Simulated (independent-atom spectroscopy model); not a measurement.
Angle-resolved photoemission from 4.6 nm Cr on GaAs

Simulated: angle-resolved photoelectron peak ratio of a uniform film on a substrate, with effective attenuation lengths from TPP-2M inelastic mean free paths (nominal band gaps) corrected for elastic scattering by the single-scattering albedo, Dirac-Hartree-Slater cross sections, magic-angle geometry in the dipole approximation. Angles are from the surface normal. Film Cr (6.71 g/cm³) on GaAs (5.32 g/cm³), photon energy 1253.6 eV, peaks Cr 2p3/2 (film) and As 3p3/2 (substrate).

Attenuation lengths: 1.02 nm for the film peak in the film, 1.55 nm for the substrate peak in the film and 1.98 nm in the substrate.

The ratio is R = R∞·[1 − exp(−d/(L_f cos θ))]/exp(−d/(L_s cos θ)), with L_f and L_s the first two lengths and R∞ = 5.640 the ratio of the bulk signals, which holds the third.

```tsv
emission angle (°)	film/substrate ratio
0	108
10	113
20	130
30	171
40	268
```
